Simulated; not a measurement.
CaGaGeH in space group P3m1 (No. 156; Ca on 1b, Ga on 1a, Ge on 1c, H on 1a) under volume change, LDA in a plane-wave PAW code, shape and atoms relaxed at each volume.

```json
[
 {"V (Å³/atom)": "14.790", "E − E(relaxed) (meV/atom)": "…", "P (GPa)": "…", "gap on the k-mesh (eV)": "…"},
 {"V (Å³/atom)": "15.278", "E − E(relaxed) (meV/atom)": "11.4", "P (GPa)": "3.93", "gap on the k-mesh (eV)": "0.13"},
 {"V (Å³/atom)": "15.765", "E − E(relaxed) (meV/atom)": "2.7", "P (GPa)": "1.82", "gap on the k-mesh (eV)": "0.17"},
 {"V (Å³/atom)": "16.253", "E − E(relaxed) (meV/atom)": "0.0", "P (GPa)": "0.00", "gap on the k-mesh (eV)": "0.22"},
 {"V (Å³/atom)": "16.740", "E − E(relaxed) (meV/atom)": "2.4", "P (GPa)": "-1.57", "gap on the k-mesh (eV)": "0.27"},
 {"V (Å³/atom)": "17.228", "E − E(relaxed) (meV/atom)": "…", "P (GPa)": "…", "gap on the k-mesh (eV)": "…"},
 {"V (Å³/atom)": "17.715", "E − E(relaxed) (meV/atom)": "20.1", "P (GPa)": "-4.10", "gap on the k-mesh (eV)": "0.38"}
]
```

Problem. Complete the blanks.

Solution. 
- 14.790, E − E(relaxed) (meV/atom): 26.9
- 14.790, P (GPa): 6.36
- 14.790, gap on the k-mesh (eV): 0.10
- 17.228, E − E(relaxed) (meV/atom): 9.3
- 17.228, P (GPa): -2.93
- 17.228, gap on the k-mesh (eV): 0.32

Problem. What does a third-order Birch–Murnaghan fit give for V₀, B₀ and B′?

Solution. V₀ = 16.25 Å³/atom, B₀ = 56.2 GPa, B′ = 3.9.

The first step of the workflow began from a Materials Project structure, measured or hypothetical; the Crystallography Open Database files this formula in space group No. 156, but the cells were not matched. Its standing as an ambient phase is unchecked. The LDA relaxation kept the symmetry of its start; of distortions, only those at the zone centre were tested. Spin–orbit coupling is left out wherever it is not named.

Potentials: the later of the program's two PAW sets.
